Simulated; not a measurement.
LaNiO₃ (cubic perovskite), relaxed with PBEsol (plane waves, PAW): a = 3.7803 Å, b = 3.7803 Å, c = 3.7803 Å, α = 90.00°, β = 90.00°, γ = 90.00°.

```
Item                  Value
--------------------  -----
B₀ by P(V) fit (GPa)    208
```

Q: The same phase is relaxed and computed with HSE06 in the same code. What are the cell and these values now?

A: a = b = c = 3.7924 Å, α = β = γ = 90.00°.

B₀ by P(V) fit (GPa): 210

The cubic cell is an idealised one without octahedral tilts: at ambient conditions LaNiO3 is rhombohedral. Began spin-polarised and lost the moments: LaNiO3, cubic perovskite with PBEsol; LaNiO3, cubic perovskite with HSE06. Both sets of values are thus for the non-magnetic metal. Hybrids tend to favour a magnetic state in LaNiO3, so the HSE06 values are probably not those of its ground state. All cells were relaxed under the symmetry of their starts (and spin orders); stability against distortions was not tested throughout. The k-mesh was 11×11×11 with PBEsol and only 6×6×6 with HSE06, so the small difference in B₀ may come from the mesh and shouldn't be read as an effect of the functional. No Hubbard U is applied. Scalar-relativistic: spin–orbit coupling is off unless named, which matters more the heavier the elements.

Potentials: the later of the program's two PAW sets.

The program is a plane-wave DFT code.
